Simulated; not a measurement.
LiF (rock salt, space group No. 225) under volume change, the unnamed program at the r²SCAN level (PAW), scaled uniformly.

| V (Å³/atom) | E − E(relaxed) (meV/atom) | P (GPa) | gap on the k-mesh (eV) |
|---|---|---|---|
| 7.223 | 18.3 | 8.93 | 11.31 |
| 7.461 | 7.7 | 5.47 | 10.96 |
| 7.699 | 1.8 | 2.52 | 10.64 |
| 7.938 | 0.0 | 0.00 | 10.34 |
| 8.176 | 1.6 | -2.15 | 10.06 |
| 8.414 | 6.2 | -3.99 | 9.80 |
| 8.652 | 13.4 | -5.57 | 9.55 |

Question: What does a third-order Birch–Murnaghan fit give for V₀, B₀ and B′?

Answer: V₀ = 7.94 Å³/atom, B₀ = 77.5 GPa, B′ = 4.2.

Question: How does the gap respond to pressure near equilibrium?

Answer: dE_g/d ln V ≈ -9.7 eV, so dE_g/dP = −(dE_g/d ln V)/B₀ ≈ 130 meV/GPa (for the gap sampled on this mesh).

Space group Fm-3m (rock salt). The cell was relaxed with r²SCAN under the symmetry of its start.

Potentials: the earlier of the program's two PAW sets. The files were generated under PBE; for other functionals the program regenerates the frozen cores, and for LDA and PBEsol the local potential too.
